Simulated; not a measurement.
Li3N in space group P6/mmm (No. 191; Li on 1b, Li on 2c, N on 1a) under volume change, the unnamed program at the PBEsol level (PAW), shape and atoms relaxed at each volume.

| V (Å³/atom) | E − E(relaxed) (meV/atom) | P (GPa) | gap on the k-mesh (eV) |
|---|---|---|---|
| 9.856 | 17.3 | 6.15 | 1.36 |
| 10.181 | 7.3 | 3.79 | 1.27 |
| 10.506 | 1.7 | 1.76 | 1.18 |
| 10.831 | 0.0 | 0.00 | 1.10 |
| 11.155 | 1.6 | -1.53 | 1.02 |
| 11.480 | 6.1 | -2.86 | 0.94 |
| 11.805 | 13.1 | -4.00 | 0.87 |

### Question
What does a third-order Birch–Murnaghan fit give for V₀, B₀ and B′?

### Answer
V₀ = 10.83 Å³/atom, B₀ = 54.6 GPa, B′ = 3.8.

### Question
How does the gap respond to pressure near equilibrium?

### Answer
dE_g/d ln V ≈ -2.7 eV, so dE_g/dP = −(dE_g/d ln V)/B₀ ≈ 49 meV/GPa (for the gap sampled on this mesh).

The cell was relaxed with PBEsol under the symmetry of its start. At this level the phase is dynamically unstable (imaginary phonons).

Potentials: the later of the program's two PAW sets.
